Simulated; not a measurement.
CoPtO2 (delafossite type, space group R-3m)

```
CELL_PARAMETERS angstrom
      1.40432     0.81078     5.90614
     -1.40432     0.81078     5.90614
      0.00000    -1.62156     5.90614
ATOMIC_POSITIONS crystal
  Pt 0.00000 0.00000 0.00000
  Co 0.50000 0.50000 0.50000
  O  0.11223 0.11223 0.11223
  O  0.88777 0.88777 0.88777
```

In this cell atom 1 (Pt, nearest neighbour O at 1.989 Å; its periodic images, 2.8 Å or more away, move with it) is moved by s along Cartesian [111], unit vector (0.577, 0.577, 0.577); all other atoms and the cell stay fixed.

Method: PBEsol (plane waves to 420 eV, PAW, scalar-relativistic). k mesh 14×14×14 (Γ-centred), Fermi-Dirac smearing 0.05 eV. Energies are smeared free energies. With partly filled bands, energies and forces of such displacements shift with the k mesh and the smearing. On this mesh the relaxed cell isn't quite at rest: it carries a pressure of 0.2 GPa (compression positive) at the zero of the scan. CoPtO2 is run without spin polarisation and with no Hubbard U. CoPtO2 was placed on the delafossite prototype; in this space group it isn't among the measured cells at hand, so whether it has been observed is unchecked. CoPtO2 was relaxed with its symmetry unable to fall. Spin-orbit coupling is left out, though Pt is heavy. The PAW data are the program's earlier set. The zero of ΔE is the undisplaced structure.

Successive frames, forces in eV/Å:

```tsv
frame	ΔE (meV/cell)	F on Pt1	F on Co2	F on O3	F on O4
s = -0.320 Å	676	(0.980, 0.987, 5.062)	(0.387, 0.374, -0.654)	(-0.707, -0.739, -0.909)	(-0.660, -0.623, -3.500)
s = -0.240 Å	387	(0.862, 0.865, 3.737)	(0.294, 0.289, -0.493)	(-0.584, -0.603, -0.876)	(-0.572, -0.551, -2.368)
s = -0.160 Å	174	(0.637, 0.638, 2.460)	(0.198, 0.196, -0.330)	(-0.418, -0.427, -0.728)	(-0.417, -0.408, -1.402)
```

### Question
What are the energy and the forces in the next frame, s = -0.080 Å?

### Answer
ΔE (meV/cell) = 44.

```tsv
atom	Fx	Fy	Fz
Pt1	0.337	0.337	1.220
Co2	0.100	0.099	-0.165
O3	-0.218	-0.220	-0.442
O4	-0.219	-0.216	-0.613
```

(For displaced atoms, the force is minus the slope of the energy, and its curvature is a force constant, which sets phonon frequencies.)
